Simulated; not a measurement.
This cell of Na2S (anti-fluorite) is off equilibrium:

```
CELL_PARAMETERS angstrom
      0.00000     6.56784     6.56784
      3.28392     0.00000     3.28392
      3.28392     3.28392     0.00000
ATOMIC_POSITIONS crystal
  Na 0.10654 0.26231 0.26231
  Na 0.64346 0.23769 0.23769
  Na 0.35654 0.76231 0.76231
  Na 0.89346 0.73769 0.73769
  S  0.00000 0.00000 0.00000
  S  0.50000 0.00000 0.00000
```

Calculation: PBE (plane waves to 420 eV, PAW, scalar-relativistic). k mesh 9×9×9 (Γ-centred), Fermi-Dirac smearing 0.05 eV. Stress and pressure are positive under compression. Na2S was relaxed with its symmetry unable to fall.

Problem. What forces act on the atoms (eV/Å, Cartesian)?

Solution. 
```
atom      Fx      Fy      Fz
----  ------  ------  ------
Na1   -0.226   0.226   0.226
Na2    0.306  -0.306  -0.306
Na3   -0.306   0.306   0.306
Na4    0.226  -0.226  -0.226
S5     0.000   0.000   0.000
S6     0.000   0.000   0.000
```

(A displaced cell: forces are minus the slopes of the energy, force constants its curvatures, and phonons follow from these.)
